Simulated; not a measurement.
## CuReO4, relaxation

Launch command:

```bash
dft run input.yaml --threads 2 --pin off --max-ram 4096MiB --backend cpu --events-out ev --progress --plain --runs-dir out
```

input.yaml:

```yaml
crystal:
  lattice:
    - [4.777203, -0.00925, -0.011077]
    - [-0.010847, 5.713981, -0.016354]
    - [-0.25524, -0.014264, 5.210615]
  atoms:
    - { symbol: Re, position: [0.986164, 0.156909, 0.308487] }
    - { symbol: Re, position: [0.02333, 0.8314, 0.751834] }
    - { symbol: Cu, position: [0.474416, 0.707606, 0.262153] }
    - { symbol: Cu, position: [0.480092, 0.299245, 0.746364] }
    - { symbol: O, position: [0.217029, 0.137003, 0.940684] }
    - { symbol: O, position: [0.736178, 0.092352, 0.540283] }
    - { symbol: O, position: [0.792179, 0.912693, 0.095427] }
    - { symbol: O, position: [0.222113, 0.88708, 0.451291] }
    - { symbol: O, position: [0.256036, 0.371881, 0.394298] }
    - { symbol: O, position: [0.760676, 0.391627, 0.095379] }
    - { symbol: O, position: [0.70089, 0.651868, 0.631203] }
    - { symbol: O, position: [0.239322, 0.630827, 0.897306] }
kpoints:
  mp_grid: { grid: [4, 3, 4], shift: [0.0, 0.0, 0.0] }
magnetization:
  spin_polarized: true
scf:
  occupations: { method: fermi_dirac, width: 0.05 }
  lower_state_search: "off"
hamiltonian:
  pseudopotentials: { kind: paw }
  xc: pbe
  hubbard:
    projectors: all-electron-ortho-atomic
    sites:
      - { species: Cu, l: d, u_eff: 6.79 }
      - { species: Re, l: d, u_eff: 3.66 }
basis:
  ecutwfc: 420
  fft_grid_basis: typed
relax:
  max_steps: 40
output:
  forces: true
  stress: true
  eigenvalues: true
  bader: false
  populations: true
  elf: true
  write_potential: true
  volumetric_format: npy
  dos:
    e_range: [-12, 8]
    de: 0.05
    projected: { site_lists: { Cu: [Cu], O: [O], Re: [Re] } }
checkpoint:
  read: saved_state
```

Origin of the cell: a cell with some sites substituted, so it need not be a known compound.

The saved state is a converged single point of the same cell.

Steps:

```csv
step,ΔF (meV/atom),max force component (eV/Å),SCF iterations,step was
1,0.0,7.456,10,accepted
2,-248.1,2.957,8,accepted
3,-301.0,0.769,7,accepted
4,-308.5,0.801,8,accepted
5,-312.3,0.203,7,accepted
6,-314.2,0.140,8,accepted
7,-314.5,0.044,6,accepted
8,-314.5,0.058,8,rejected
9,-314.6,0.023,8,accepted
10,-314.6,0.004,8,accepted
```

Step 1, with forces in eV/Å:

```xyz
12
Lattice="4.777 -0.009 -0.011 -0.011 5.714 -0.016 -0.255 -0.014 5.211" Properties=species:S:1:pos:R:3:forces:R:3 pbc="T T T" step=1
Re    4.631    0.883    1.594   -1.705    5.450   -7.456
Re   -0.089    4.740    3.904   -3.797    0.381    1.609
Cu    2.192    4.035    1.349    1.355   -1.256   -0.670
Cu    2.100    1.695    3.879    1.006    1.068    0.392
O     0.795    0.767    4.897   -2.402   -3.397    0.086
O     3.378    0.513    2.806    0.973    0.416    1.211
O     3.750    5.206    0.474    1.599   -0.413   -1.578
O     0.936    5.060    2.335   -1.622    0.657    1.433
O     1.118    2.117    2.046   -1.309   -1.654    0.378
O     3.605    2.229    0.482    1.774   -2.940    2.976
O     3.180    3.709    3.271    3.876    1.937    1.293
O     0.907    3.590    4.663    0.252   -0.248    0.326
```

Step 2, with forces in eV/Å:

```xyz
12
Lattice="4.777 -0.009 -0.011 -0.011 5.714 -0.016 -0.255 -0.014 5.211" Properties=species:S:1:pos:R:3:forces:R:3 pbc="T T T" step=2
Re    4.579    0.960    1.423   -0.500    2.957   -2.180
Re   -0.130    4.759    3.953   -1.248    0.322   -0.397
Cu    2.207    4.025    1.385    0.624   -0.608   -0.241
Cu    2.111    1.703    3.923    0.369    0.625    0.007
O     0.750    0.648    4.851   -1.684   -1.297    0.791
O     3.470    0.586    2.820    1.042    0.475   -0.053
O     3.781    5.168    0.409    0.661   -0.254   -1.243
O     0.855    5.095    2.340   -1.152    0.070    1.541
O     1.097    2.061    2.060   -1.141   -1.214   -0.465
O     3.592    2.198    0.547    1.007   -1.710    1.298
O     3.286    3.736    3.301    1.700    1.001    0.768
O     0.904    3.606    4.684    0.320   -0.367    0.171
```

Step 3, with forces in eV/Å:

```xyz
12
Lattice="4.777 -0.009 -0.011 -0.011 5.714 -0.016 -0.255 -0.014 5.211" Properties=species:S:1:pos:R:3:forces:R:3 pbc="T T T" step=3
Re    4.574    1.016    1.326   -0.034   -0.167   -0.608
Re   -0.131    4.759    3.972   -0.615    0.160   -0.248
Cu    2.259    3.990    1.435    0.318   -0.171   -0.178
Cu    2.062    1.730    3.881    0.166    0.233    0.024
O     0.629    0.636    4.870    0.236    0.016    0.229
O     3.620    0.717    2.822   -0.340    0.042    0.439
O     3.847    5.117    0.415   -0.526    0.114   -0.070
O     0.779    5.017    2.407    0.236    0.327    0.122
O     1.149    1.969    1.955   -0.213    0.022   -0.084
O     3.532    2.163    0.561   -0.008    0.275   -0.032
O     3.265    3.826    3.382    0.364   -0.082   -0.055
O     0.919    3.605    4.672    0.417   -0.769    0.459
```

Step 4, with forces in eV/Å:

```xyz
12
Lattice="4.777 -0.009 -0.011 -0.011 5.714 -0.016 -0.255 -0.014 5.211" Properties=species:S:1:pos:R:3:forces:R:3 pbc="T T T" step=4
Re    4.569    1.015    1.310    0.243    0.801    0.146
Re   -0.157    4.739    3.971   -0.040   -0.719   -0.030
Cu    2.280    3.906    1.306    0.067    0.042    0.199
Cu    2.137    1.846    3.972   -0.089   -0.040   -0.184
O     0.703    0.572    5.005   -0.063   -0.107   -0.261
O     3.592    0.700    2.810   -0.116   -0.226    0.231
O     3.714    5.184    0.282    0.040    0.076    0.228
O     0.827    5.069    2.481    0.104    0.143   -0.244
O     1.076    2.008    2.025   -0.174   -0.238   -0.220
O     3.577    2.243    0.570    0.024   -0.393   -0.021
O     3.343    3.749    3.249    0.117    0.216    0.219
O     0.843    3.515    4.716   -0.115    0.446   -0.062
```

Step 5, with forces in eV/Å:

```xyz
12
Lattice="4.777 -0.009 -0.011 -0.011 5.714 -0.016 -0.255 -0.014 5.211" Properties=species:S:1:pos:R:3:forces:R:3 pbc="T T T" step=5
Re    4.538    1.023    1.308    0.031   -0.149    0.121
Re   -0.119    4.739    3.973   -0.178   -0.014   -0.101
Cu    2.333    3.912    1.334   -0.011    0.048    0.198
Cu    2.092    1.844    3.949   -0.002   -0.034   -0.203
O     0.652    0.593    4.917    0.076    0.030    0.097
O     3.599    0.719    2.828   -0.047   -0.020   -0.012
O     3.758    5.164    0.366    0.003    0.035   -0.086
O     0.825    5.037    2.458    0.052    0.054   -0.043
O     1.106    1.963    1.957   -0.052    0.056    0.001
O     3.541    2.226    0.557   -0.021   -0.001   -0.051
O     3.312    3.796    3.322    0.087   -0.021    0.024
O     0.867    3.530    4.727    0.061    0.017    0.054
```

Step 6, with forces in eV/Å:

```xyz
12
Lattice="4.777 -0.009 -0.011 -0.011 5.714 -0.016 -0.255 -0.014 5.211" Properties=species:S:1:pos:R:3:forces:R:3 pbc="T T T" step=6
Re    4.539    1.015    1.306   -0.006    0.066    0.130
Re   -0.122    4.742    3.978    0.015   -0.038   -0.140
Cu    2.337    3.948    1.390   -0.009   -0.050    0.030
Cu    2.080    1.808    3.892    0.008    0.050   -0.028
O     0.667    0.599    4.945   -0.052   -0.011    0.010
O     3.584    0.688    2.825    0.023   -0.002   -0.068
O     3.750    5.158    0.339    0.052    0.005   -0.015
O     0.832    5.072    2.458   -0.023   -0.009    0.081
O     1.069    2.000    1.969   -0.012    0.027    0.009
O     3.519    2.192    0.548   -0.046    0.044   -0.011
O     3.349    3.759    3.314    0.002   -0.035   -0.009
O     0.899    3.564    4.735    0.048   -0.048    0.012
```

Step 7, with forces in eV/Å:

```xyz
12
Lattice="4.777 -0.009 -0.011 -0.011 5.714 -0.016 -0.255 -0.014 5.211" Properties=species:S:1:pos:R:3:forces:R:3 pbc="T T T" step=7
Re    4.535    1.022    1.306   -0.017   -0.012   -0.041
Re   -0.118    4.736    3.977    0.017   -0.011    0.044
Cu    2.338    3.942    1.398    0.000   -0.020   -0.001
Cu    2.080    1.814    3.885    0.000    0.024    0.000
O     0.660    0.605    4.948    0.015   -0.001   -0.029
O     3.577    0.680    2.816    0.010   -0.013   -0.013
O     3.757    5.153    0.336   -0.011    0.008    0.031
O     0.841    5.078    2.468   -0.014    0.017    0.009
O     1.056    2.013    1.976    0.001    0.015    0.000
O     3.509    2.194    0.546   -0.015    0.007    0.004
O     3.361    3.745    3.307   -0.003   -0.013    0.000
O     0.907    3.563    4.736    0.017   -0.001   -0.004
```

Step 9, with forces in eV/Å:

```xyz
12
Lattice="4.777 -0.009 -0.011 -0.011 5.714 -0.016 -0.255 -0.014 5.211" Properties=species:S:1:pos:R:3:forces:R:3 pbc="T T T" step=9
Re    4.532    1.022    1.304   -0.010   -0.003   -0.020
Re   -0.115    4.736    3.978    0.011   -0.012    0.023
Cu    2.338    3.936    1.402    0.001   -0.011   -0.002
Cu    2.079    1.820    3.881   -0.001    0.014    0.001
O     0.659    0.606    4.945    0.008    0.001   -0.017
O     3.576    0.679    2.814    0.007   -0.011   -0.010
O     3.759    5.151    0.338   -0.006    0.004    0.018
O     0.842    5.079    2.469   -0.010    0.013    0.008
O     1.053    2.014    1.973   -0.002    0.005   -0.002
O     3.505    2.193    0.546   -0.006    0.002   -0.001
O     3.365    3.744    3.309    0.001   -0.004    0.002
O     0.912    3.564    4.737    0.006    0.001    0.001
```

Step 10, with forces in eV/Å:

```xyz
12
Lattice="4.777 -0.009 -0.011 -0.011 5.714 -0.016 -0.255 -0.014 5.211" Properties=species:S:1:pos:R:3:forces:R:3 pbc="T T T" step=10
Re    4.527    1.022    1.302    0.004    0.004   -0.002
Re   -0.110    4.736    3.981   -0.004   -0.004    0.002
Cu    2.339    3.930    1.408    0.001   -0.001   -0.001
Cu    2.078    1.827    3.875   -0.001    0.002    0.001
O     0.657    0.608    4.941    0.001    0.003   -0.002
O     3.573    0.677    2.811   -0.002   -0.001    0.001
O     3.761    5.149    0.342   -0.001   -0.003    0.001
O     0.844    5.081    2.472    0.001    0.001    0.000
O     1.048    2.016    1.971   -0.001   -0.002   -0.001
O     3.501    2.193    0.542   -0.004    0.001   -0.001
O     3.369    3.742    3.312    0.002    0.002    0.001
O     0.917    3.564    4.740    0.003    0.000    0.001
```

- Free energy lowered by: 314.6 meV/atom
- Final pressure: 1.25 GPa
- Relaxation steps listed: 10
- Gap on the mesh: 1.42 eV

Caveats: no spin-orbit coupling, though heavy elements are present; spin is on but no moment was typed; the SCF threshold is looser than advised for a stress; the given cell is far from equilibrium, with atoms too close or a volume far off.

The run took 370 s of wall time on 2 CPU thread(s) of a shared host, from a saved density.
